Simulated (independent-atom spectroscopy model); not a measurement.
Calculated for a thin film: kinematic factor at the mean atomic weight, Rutherford cross section in the laboratory frame with L'Ecuyer screening, area = atoms × cross section. Energy loss, isotope splitting and nuclear resonances are left out, resolution is ideal, and atoms about as light as the ion give no peak. Conditions: 1.5 MeV ⁴He ions, scattering angle 120°.

Task: Which composition gives this spectrum?

```
energy (keV)  relative intensity
         911                13.9
        1335               100.0
```

In this model the signal per atom, relative to the largest, is 0.0697 for the peak at 911, 1.00 for the peak at 1335.

A. MgRh₅
B. Mg₂Rh
C. MgRh₃
D. MgRh

Result: B. Assignments: 911 Mg, 1335 Rh. Intensity over signal per atom gives Mg 13.9/0.0697 ≈ 200, Rh 100.0/1.00 ≈ 100, in the ratio 2 : 1.
